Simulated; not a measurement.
With the unnamed program at the PBE level (PAW), NaBi in the L1₀ or tetragonal B2 structure (P4/mmm) relaxes to a = 3.422 Å, c = 4.958 Å. Na has 12 nearest neighbours from 3.42 Å (cuboctahedral); Bi has 12 nearest neighbours from 3.42 Å (cuboctahedral). Against the elements it lies at -0.31 eV/atom, with no fitted shifts.

Electronic character: metallic (no gap). Gap from PBE with spin–orbit coupling: none (metallic).

The bulk modulus is 29.0 GPa. The relaxed-ion elastic constants in GPa are C11 = 62.7, C12 = 23.0, C13 = 13.5, C33 = 46.6, C44 = 10.2, C66 = 7.8. The elastic constants imply a Debye temperature near 150 K. The highest mode at Γ lies at 152 cm⁻¹. Bader charges are Na +0.78, Bi -0.78 e.

The first step of the workflow began from a Materials Project structure, measured or hypothetical; the Crystallography Open Database copy checked does not list it. With Na and Bi taken as one species the cell has the higher symmetry Fm-3m, so it may be an ordered model of a mixed-site phase. Whether it is the stable phase at ambient conditions was not checked. Symmetry was held in the PBE relaxation; of distortions, only those at the zone centre were tested. As this level gives no gap, shear constants depend on the k-mesh and smearing (Fermi–Dirac, 0.1 eV here). As this level gives no gap, phonon frequencies hold no LO–TO term and depend on the k-mesh and smearing (Fermi–Dirac, 0.1 eV here). Axis ratios of metals converge slowly with the k-mesh, so a and c are less sure than the volume. On the denser mesh and wider smearing of the elastic run this cell carries a stress of 0.3 GPa. The references are the lowest solids computed at this level, not always the standard phases. Spin–orbit coupling is left out wherever it is not named.

Potentials: the later of the program's two PAW sets.
